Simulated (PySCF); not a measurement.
Data sheet of C3H4ClF (SMILES C/C(F)=C\Cl)

```csv
quantity,value,level,conditions
dipole moment,0.91 D,"PBE/def2-TZVP, PySCF",[1]
dipole moment,0.97 D,"r2SCAN/def2-TZVP, PySCF",[1]
highest occupied level,-5.85 eV,"PBE/def2-TZVP, PySCF",[1]
highest occupied level,-6.07 eV,"r2SCAN/def2-TZVP, PySCF",[1]
mean static polarisability,51.3 bohr³,"PBE/def2-TZVP, PySCF",[1]
mean static polarisability,50.3 bohr³,"r2SCAN/def2-TZVP, PySCF",[1]
orbital gap,4.83 eV,"PBE/def2-TZVP, PySCF",[1]
orbital gap,5.25 eV,"r2SCAN/def2-TZVP, PySCF",[1]
```

[1] gas phase, geometry PBE-D3(BJ)/def2-SVP.

Each value carries the errors of the level beside it; levels differ from row to row.
